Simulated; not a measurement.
Mn$_{3}$Sn in space group P6_3/mmc (No. 194; Mn on 6h, Sn on 2c) at seven volumes, DFT-r²SCAN with PAW potentials, shape and atoms relaxed at each. One row is withheld.

```csv
V (Å³/atom),P (GPa)
15.010,7.85
15.505,4.92
16.000,?
16.495,0.00
16.990,-1.86
17.484,-3.07
17.979,-4.36
```

### Question
Fit the shown pressures and predict the withheld one.

### Answer
P = (3/2)B₀(x^(7/2) − x^(5/2))[1 + (3/4)(B′ − 4)(x − 1)] with x = (V₀/V)^(2/3). Least squares on the six rows gives V₀ = 16.505 Å³/atom, B₀ = 64.4 GPa, B′ = 5.47. At V = 16.000, x = 1.0209 and P = 2.18 GPa. The run itself gave 2.22 GPa.

The cell was relaxed with r²SCAN under the symmetry of its start. Magnetic state: ferromagnetic, chosen from 3 collinear starts compared on coarse meshes (ties went to the first, and starts can fall back to one state), not the order of real Mn$_{3}$Sn, a noncollinear antiferromagnet with triangular order that no collinear run can reach. The pressures and the fit are those of the ferromagnetic state. The program gave a warning on the electronic state, which may not be the lowest. Scalar-relativistic: spin–orbit coupling is off unless named, which matters more the heavier the elements.

Potentials: the later of the program's two PAW sets.
